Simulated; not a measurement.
# TiBr3 and its competing phases

Theory: DFT PBE, scalar-relativistic, plane waves, PAW. All cells share a 420 eV cutoff and Γ-centred k meshes spaced at most about 0.3 Å⁻¹ (about 0.25 or finer for metals, 2π included). Spin is collinear.

Formation energies are uncorrected and refer to the elements' standard structures at the same level. The references include crystalline Br.

Temperature and zero-point effects are left out. No dispersion correction is applied, so the spacing and binding between layers, chains or molecules are poorly described (Cmmm, P-1), and this can change margins and order among such cells. In such compounds of Ti a zero gap at this level may well be an artefact, since no Hubbard U is applied. The reference form of Br is held partly by dispersion forces, which this level lacks. The magnetic state reached may not be the lowest.

The competitors are the elements and 3 reference phases of this chemical system (from databases or known types: TiBr2, TiBr3, TiBr4), relaxed at the same level; some compounds that the Crystallography Open Database lists (Ti7Br16) aren't among them, so the margin is a lower bound.

The candidate was reached from: random cell.

```
CELL_PARAMETERS angstrom
2.56689 -7.28180 0.00000
2.56689 7.28180 0.00000
0.00000 0.00000 3.66860
ATOMIC_POSITIONS crystal
Ti 0.00000 0.00000 0.50000
Br 0.12588 0.87412 0.00000
Br 0.87412 0.12588 0.00000
Br 0.50000 0.50000 0.50000
```

**Question.** Where does it stand against these competitors?

**Answer.** Not the lowest form: another structure of the same formula lies lower. Its formation energy is -1.163 eV/atom. The lowest competing phase at this composition is this:

```json
{"phase": "TiBr3", "space group": "P-1 (No. 2)", "source": "COD", "share of atoms": "1.0000", "ΔE_f (eV/atom)": "-1.231"}
```

The candidate lies 68 meV/atom above this phase. Its margin to the true hull is at least that. The candidate matches no cell in the subsets of the Crystallography Open Database and the Materials Project at hand. It is metastable at best. Whether it is a true minimum wasn't tested by phonons. It carries parallel moments up to 0.8 μB.
